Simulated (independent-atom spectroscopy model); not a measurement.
Peak areas are calculated for a homogeneous solid (computed cross sections, dipole angular factors, TPP-2M paths, tabulated binding energies of the elements, no chemical shifts). The TPP-2M gap parameter is set to 0, which shortens the paths if the solid is an insulator. At this photon energy non-dipole terms are ignored and TPP-2M is extrapolated. Listed are full shells bound by more than 14 eV, with kinetic energy above 150 eV and area above 1 % of the strongest (a doublet is listed only if both partners pass the cuts on binding and kinetic energy, and then whole if its stronger partner passes 1 %); Auger lines and the 2s levels of N, O and F are left out, and shallow levels are bands in real solids. Conditions: photon energy 9251.7 eV, 90° between source and analyser; density 6.932 g/cm³.

Question: Every element of the compound shows at least one peak. Which elements are present, and in what ratio?

```tsv
binding energy (eV)	relative intensity
66.2	1.7
68.0	0.95
73.5	6.5
110.8	5.3
122.9	4.5
230.9	3.1
443.9	4.3
451.4	3.1
665.3	22.5
703.2	12.9
827.2	21.1
852.7	12.5
870.0	6.8
1008.6	33.4
2472.0	36.4
3730.0	100.0
3938.0	56.0
4238.0	69.1
8333.0	79.4
```

In this model the signal per atom, relative to the largest, is 0.529 for the peak at 8333.0, 1.00 for the peak at 3730.0, 0.364 for the peak at 2472.0.

Answer: In₂Ni₃S₂. Assignments: 66.2 Ni 3p3/2, 68.0 Ni 3p1/2, 73.5 In 4p, 110.8 Ni 3s, 122.9 In 4s, 230.9 S 2s, 443.9 In 3d5/2, 451.4 In 3d3/2, 665.3 In 3p3/2, 703.2 In 3p1/2, 827.2 In 3s, 852.7 Ni 2p3/2, 870.0 Ni 2p1/2, 1008.6 Ni 2s, 2472.0 S 1s, 3730.0 In 2p3/2, 3938.0 In 2p1/2, 4238.0 In 2s, 8333.0 Ni 1s. Intensity over signal per atom gives Ni 79.4/0.529 ≈ 150, In 100.0/1.00 ≈ 100, S 36.4/0.364 ≈ 100, in the ratio 3 : 2 : 2.
